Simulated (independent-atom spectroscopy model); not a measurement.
Simulated: specular X-ray reflectivity by Parratt recursion with Névot-Croce roughness and Henke factors; no beam divergence or background; θ is the grazing angle of incidence, not 2θ. Photon energy 10000 eV (λ = 1.2398 Å).

Task: A film of IrO₂ lies on GaAs (density 5.32 g/cm³, roughness 0.21 nm). What thickness, density and surface roughness give this curve?

(θ (°), log₁₀ R): (0.080, -0.01), (0.110, -0.02), (0.140, -0.02), (0.170, -0.03), (0.200, -0.04), (0.230, -0.05), (0.260, -0.06), (0.290, -0.08), (0.320, -0.13), (0.350, -0.37), (0.380, -0.99), (0.410, -0.95), (0.440, -1.84), (0.470, -1.54), (0.500, -1.51), (0.530, -2.20), (0.560, -2.50), (0.590, -1.99), (0.620, -2.16), (0.650, -3.08), (0.680, -3.01), (0.710, -2.49), (0.740, -2.62), (0.770, -3.43), (0.800, -3.78), (0.830, -2.99), (0.860, -2.98), (0.890, -3.50), (0.920, -4.61), (0.950, -3.52), (0.980, -3.34), (1.010, -3.60), (1.040, -4.31), (1.070, -4.06), (1.100, -3.71), (1.130, -3.77), (1.160, -4.15), (1.190, -4.39), (1.220, -4.10), (1.250, -4.02)

Result: The curve was made with thickness 25.1 nm, density 11.2 g/cm³ and roughness 1 nm. In a fit the fringe spacing fixes the thickness, the fringe contrast, and the critical angle where the film's is the higher one, the density, and the decay at high angle the roughness. Three successive clear minima on this grid, from 0.92° to 1.19°, give λ/(2Δsin θ) ≈ 26 nm without a refraction correction.
